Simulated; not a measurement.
# Kick test of a cell of CrSiW

It was relaxed at this level from a Materials Project cell.

Level of theory: DFT PBE, scalar-relativistic, plane waves, PAW. Cutoff 420 eV; k points 6×10×10 on the computed 12-atom cell (Γ-centred); Gaussian smearing, width 0.10 eV; no spin polarisation.

The cell below (12 atoms, space group Amm2 (No. 38)) is relaxed within its symmetry.

```
CELL_PARAMETERS angstrom
7.65420 0.00000 0.00000
0.00000 2.40340 4.23820
0.00000 -2.40340 4.23820
ATOMIC_POSITIONS crystal
Cr 0.75175 0.99683 0.99683
Cr 0.24825 0.99683 0.99683
Cr 0.00000 0.17653 0.66212
Cr 0.00000 0.66212 0.17653
Si 0.00000 0.17419 0.17419
Si 0.50000 0.83065 0.33529
Si 0.50000 0.33529 0.83065
Si 0.50000 0.83042 0.83042
W 0.81113 0.66590 0.66590
W 0.67834 0.33292 0.33292
W 0.32166 0.33292 0.33292
W 0.18887 0.66590 0.66590
```

For the test it was strained at random (σ = 1.5 % a component), the atoms were moved at random (σ = 0.10 Å), and all was relaxed again on a coarse 6×6×4 mesh (in the run’s order of axes) with 0.20 eV smearing, with no symmetry imposed.

These runs have no spin–orbit coupling, which can matter for W. 

Problem. What happens?

Solution. It returns, within 1 meV/atom of the unmoved cell on that mesh and with the same symmetry when read at 0.1 Å. No instability shows in this cell; modes of other wave vectors, which need another repeat, aren't tested.

Wall-clock times with 12 atoms in the input, where recorded: PBE single point (2 runs), 5.5 to 11 s each; PBE cell relaxation (2 runs), 89 s to 2.3 min each. They ran on 4 threads of Intel Xeon 6975P-C (Granite Rapids). Each time covers all that its run computed. The hosts were shared, and the program was a development build.
